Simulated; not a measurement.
SmTe:
```
SmTe
1.0
    0.00000     3.26616     3.26616
    3.26616     0.00000     3.26616
    3.26616     3.26616     0.00000
Sm Te
1 1
Cartesian
  0.00000   0.00000   0.00000
  3.26616   3.26616   3.26616
```
Starting moments (μB, in the order of the atoms Sm Te): 6.1 -0.1.

Relaxed with r²SCAN. Special points in fractions of this cell's reciprocal vectors: Γ (0.000, 0.000, 0.000); X (0.500, 0.000, 0.500); U (0.625, 0.250, 0.625); K (0.375, 0.375, 0.750); L (0.500, 0.500, 0.500); W (0.500, 0.250, 0.750).

Task: List the band energies nearest the Fermi level at these points for DFT-r²SCAN with PAW potentials.

Result: In eV from the Fermi level; about four levels below and three above (degenerate sets whole), none deeper than 8.9 eV; points with the same levels are listed once.

```
k                                  below                above
---  -----------------------------------  -------------------
Γ ↑  -2.26 -2.26 -2.26 -1.01 -1.01 -1.01       0.19 0.19 0.19
X ↑              -0.74 -0.20 -0.08 -0.08       0.85 2.26 2.37
U ↑              -0.98 -0.24 -0.21 -0.15       0.67 0.84 3.08
L ↑              -1.01 -0.26 -0.17 -0.17  0.79 2.58 2.91 2.91
W ↑              -0.98 -0.22 -0.22 -0.16       0.85 1.80 1.80
Γ ↓                    -2.10 -2.10 -2.10       1.48 1.48 1.48
X ↓              -3.89 -2.74 -2.74 -0.22       3.14 3.39 3.97
U ↓                    -3.82 -3.73 -3.07       1.01 3.80 3.93
L ↓                    -5.01 -3.36 -3.36  2.48 3.77 3.87 3.87
W ↓                    -3.69 -3.54 -3.54       2.15 2.15 3.40
```

Space group Fm-3m (rock salt). The workflow started from an entry of the Crystallography Open Database (COD). Its standing as an ambient phase is unchecked. The r²SCAN relaxation kept the symmetry of its start; whether a distortion lowers the energy is not shown. Spin order of the final state: ferromagnetic, the only order run, not a proven ground state. The cell computed holds one magnetic atom, so no antiferromagnetic order was within reach. Caveat: open 4f shells can settle in a state that is not the lowest. Other orbital occupations within this spin state were not tried. No Hubbard U is applied. Point labels and valley counts follow the cell and symmetry of the run, lower than the named group. Spin–orbit coupling is left out wherever it is not named.

Potentials: the later of the program's two PAW sets.
